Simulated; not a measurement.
ZnS:
```
ZnS
1.0
    0.00000     2.67820     2.67820
    2.67820     0.00000     2.67820
    2.67820     2.67820     0.00000
Zn S
1 1
Cartesian
  0.00000   0.00000   0.00000
  4.01729   4.01729   4.01729
```

Cartesian axes are those of the cell as given.

### Question
Give the high-frequency dielectric tensor and the Born effective charge tensors of the independent atoms from DFPT, plane-wave PAW PBEsol.

### Answer

ε∞:
```
6.08  0.00  0.00
0.00  6.08  0.00
0.00  0.00  6.08
```
Z* of atom 1 (Zn), rows: field, columns: displacement, in e:
```
1.94  0.00  0.00
0.00  1.94  0.00
0.00  0.00  1.94
```
Z* of atom 2 (S), rows: field, columns: displacement, in e:
```
-1.94   0.00   0.00
 0.00  -1.94   0.00
 0.00   0.00  -1.94
```

Space group F-43m (zinc blende). The PBEsol relaxation kept the symmetry of its start.

Potentials: the earlier of the program's two PAW sets. The files were generated under PBE; for other functionals the program regenerates the frozen cores, and for LDA and PBEsol the local potential too.
